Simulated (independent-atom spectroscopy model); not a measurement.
**X-ray reflectivity of Fe / Si**

Model calculation of the specular X-ray reflectivity by Parratt recursion with Névot-Croce roughness and Henke factors; no beam divergence or background; θ is the grazing angle of incidence, not 2θ. Photon energy 6930.3 eV; layers from the top.

```
layer  density (g/cm³)  thickness (nm)  roughness of its top (nm)
   Fe             6.74            1.67                       0.11
   Si             2.33       substrate                       0.56
```

(θ (°), log₁₀ R): (0.100, -0.01), (0.150, -0.01), (0.200, -0.02), (0.250, -0.07), (0.300, -0.76), (0.350, -1.10), (0.400, -1.33), (0.450, -1.51), (0.500, -1.66), (0.550, -1.78), (0.600, -1.90), (0.650, -2.00), (0.700, -2.10), (0.750, -2.18), (0.800, -2.27), (0.850, -2.35), (0.900, -2.43), (0.950, -2.50), (1.000, -2.58), (1.050, -2.65), (1.100, -2.72), (1.150, -2.79), (1.200, -2.85), (1.250, -2.92), (1.300, -2.99), (1.350, -3.05), (1.400, -3.12), (1.450, -3.19), (1.500, -3.25), (1.550, -3.32), (1.600, -3.39), (1.650, -3.45), (1.700, -3.52), (1.750, -3.58), (1.800, -3.65), (1.850, -3.71), (1.900, -3.78), (1.950, -3.84), (2.000, -3.91), (2.050, -3.97), (2.100, -4.03), (2.150, -4.10), (2.200, -4.16), (2.250, -4.22), (2.300, -4.27), (2.350, -4.33), (2.400, -4.38), (2.450, -4.44), (2.500, -4.49), (2.550, -4.53), (2.600, -4.58), (2.650, -4.62), (2.700, -4.66), (2.750, -4.70), (2.800, -4.74), (2.850, -4.77), (2.900, -4.80), (2.950, -4.83), (3.000, -4.86), (3.050, -4.89)

The reflectivity stays below one half from 0.3° on. Away from its ends the grid shows no minima deeper than 0.02 in log₁₀ R, and log₁₀ R is -4.9 at 3.05°.
